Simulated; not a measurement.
A plane-wave DFT run (scalar-relativistic PAW potentials unless the input names others): input and command.

```yaml
crystal:
  lattice:
    - [3.2306636784, 3.2306636784, 0.0]
    - [-3.2299533271, 3.2299533271, 0.0]
    - [0.0, 0.0, 6.4569522422]
  atoms:
    - { symbol: Nb, position: [0.5, 0.0, 0.2510825227] }
    - { symbol: Ta, position: [0.0, 0.5, 0.7489246385] }
    - { symbol: Nb, position: [0.5, 0.0, 0.7489174773] }
    - { symbol: Ta, position: [0.0, 0.5, 0.2510753615] }
    - { symbol: Nb, position: [1.0, 0.0, 0.5] }
    - { symbol: Ta, position: [0.5, 0.5, 0.0] }
    - { symbol: Ru, position: [0.5, 0.5, 0.5] }
    - { symbol: Ru, position: [0.0, 0.0, 0.0] }
basis:
  ecutwfc: "20 eV"
kpoints:
  mp_grid: { grid: [8, 8, 6] }
hamiltonian:
  xc: pbe
scf:
  occupations: { method: gaussian, width: 0.1 }
  max_iter: 100
output:
  forces: true
  eigenvalues: true
  stress: true
```

```bash
dft run input.yaml --threads 1 --pin off --max-ram 2560MiB --backend cpu --events-out ev --progress --plain --runs-dir out
```

Task: What is wrong with this input?

Result: The program refuses it, because of a cutoff far too low (basis.ecutwfc: 420 → "20 eV"). With the sound run's settings it is accepted.

Abridged log:
```
Error: inconsistent input (basis.ecutwfc, kpoints): the smallest per-k basis holds n_pw = 24 plane waves (k-point 35, counted from 0 among those solved) but the deck needs at least 56 band(s) per channel, and no run solves more bands than the smallest per-k basis has plane waves; raise basis.ecutwfc until the smallest per-k basis, which caps the automatic band count, holds at least 56 plane waves
```